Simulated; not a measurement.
YSi2Pd2:
```
YSi2Pd2
1.0
   -2.07643     2.07643     4.99140
    2.07643    -2.07643     4.99140
    2.07643     2.07643    -4.99140
Y Si Pd
1 2 2
Direct
  0.00000   0.00000   0.00000
  0.61675   0.61675   0.00000
  0.38325   0.38325   0.00000
  0.75000   0.25000   0.50000
  0.25000   0.75000   0.50000
```

Relaxed with PBE. Special points in fractions of this cell's reciprocal vectors: Γ (0.000, 0.000, 0.000); X (0.000, 0.000, 0.500); P (0.250, 0.250, 0.250); N (0.000, 0.500, 0.000); M (0.500, 0.500, -0.500); S (0.293, 0.707, -0.293); S0 (-0.293, 0.293, 0.293); R (-0.087, 0.087, 0.500); G (0.500, 0.500, -0.087).

**Question.** List the band energies nearest the Fermi level at these points for the unnamed program at the PBE level (PAW).

**Answer.** In eV from the Fermi level; about four levels below and three above (degenerate sets whole), none deeper than 8.9 eV; points with the same levels are listed once.

```
k                    below                above
-  -----------------------  -------------------
Γ  -1.31 -1.04 -1.04 -0.36       1.42 1.42 2.57
X  -2.12 -1.28 -0.70 -0.39       3.40 3.51 4.18
P  -1.79 -1.79 -0.47 -0.47       2.66 3.58 4.20
N  -3.33 -2.83 -1.86 -0.54       1.51 1.58 2.61
M  -1.31 -1.03 -1.03 -0.02  0.79 2.30 3.07 3.07
S  -3.18 -3.17 -0.51 -0.29       0.30 2.15 2.50
R  -1.71 -0.88 -0.69 -0.10       3.32 3.47 3.86
```

Space group I4/mmm. The first step of the workflow began from a Materials Project structure, measured or hypothetical; the Crystallography Open Database files this formula in space group No. 139, but the cells were not matched. Whether it is the stable phase at ambient conditions was not checked. Symmetry was held in the PBE relaxation; its stability against distortions is not shown here. The run is not spin-polarised. Scalar-relativistic: spin–orbit coupling is off unless named, which matters more the heavier the elements.

Potentials: the later of the program's two PAW sets.
